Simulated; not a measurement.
A starting guess for Si2Os:

```yaml
crystal:
  lattice:
    - [0.00000, 4.01600, 4.15367]
    - [2.33175, 0.00000, 4.15367]
    - [2.33175, 4.01600, 0.00000]
  atoms:
    - { symbol: Si, position: [0.66350, 0.33650, 0.66350] }
    - { symbol: Si, position: [0.33650, 0.66350, 0.33650] }
    - { symbol: Si, position: [0.58650, 0.91350, 0.58650] }
    - { symbol: Si, position: [0.91350, 0.58650, 0.91350] }
    - { symbol: Os, position: [0.00000, 0.00000, 0.00000] }
    - { symbol: Os, position: [0.25000, 0.25000, 0.25000] }
```

Question: What pressure and largest force component does PBE (plane waves, PAW) find here?

Answer: 10.5 GPa and 0.13 eV/Å.

Question: Cell and atoms are relaxed under the start's symmetry. What changes?

Answer: The volume grows by 4.3 % and the energy changes by -196 meV/atom; space group Fddd. Structure at the end of this first relaxation, on a coarse k-mesh:
```yaml
crystal:
  lattice:
    - [0.00000, 3.86213, 4.82362]
    - [2.17851, 0.00000, 4.82362]
    - [2.17851, 3.86213, 0.00000]
  atoms:
    - { symbol: Si, position: [0.66911, 0.33089, 0.66911] }
    - { symbol: Si, position: [0.33089, 0.66911, 0.33089] }
    - { symbol: Si, position: [0.58089, 0.91911, 0.58089] }
    - { symbol: Si, position: [0.91911, 0.58089, 0.91911] }
    - { symbol: Os, position: [0.00000, 0.00000, 0.00000] }
    - { symbol: Os, position: [0.25000, 0.25000, 0.25000] }
```

The cell is a constructed one: a structure type filled with these elements; neither database checked (COD, Materials Project) lists it. Its standing as an ambient phase is unchecked. The cell was relaxed with PBE under the symmetry of its start; whether a distortion lowers the energy is not shown. The run is not spin-polarised. Scalar-relativistic: spin–orbit coupling is off unless named, which matters more the heavier the elements.

Potentials: the later of the program's two PAW sets.
